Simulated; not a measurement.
In the unnamed program at the PBEsol level (PAW), C in the hexagonal phase (P6_3/mmc; C on 6h) relaxes to a = 4.436 Å, c = 2.519 Å.

It is gapped at this level: 2.24 eV (direct). The valence maximum lies at Γ and the conduction minimum at Γ. The screened hybrid HSE06 puts the gap at 3.28 eV. The electron mass is 0.14, 0.14, 1.2 mₑ (principal values).

The bulk modulus is 3260 kbar. The relaxed-ion elastic constants in GPa are C11 = 590, C12 = 209, C13 = 94.9, C33 = 1050, C44 = 363. The elastic constants imply a Debye temperature near 1730 K. Perturbation theory gives ε∞ = 6.08 (xx = yy), 4.56 (zz). The phonon dispersion is stable (no imaginary branch). The highest mode at Γ lies at 1455 cm⁻¹.

The start of the workflow was typed in or built on a structure type. Its sites differ from those of the usual phase in this space group: another stacking or structure type. The cell was relaxed with PBEsol under the symmetry of its start.

Potentials: the earlier of the program's two PAW sets. The files were generated under PBE; for other functionals the program regenerates the frozen cores, and for LDA and PBEsol the local potential too.
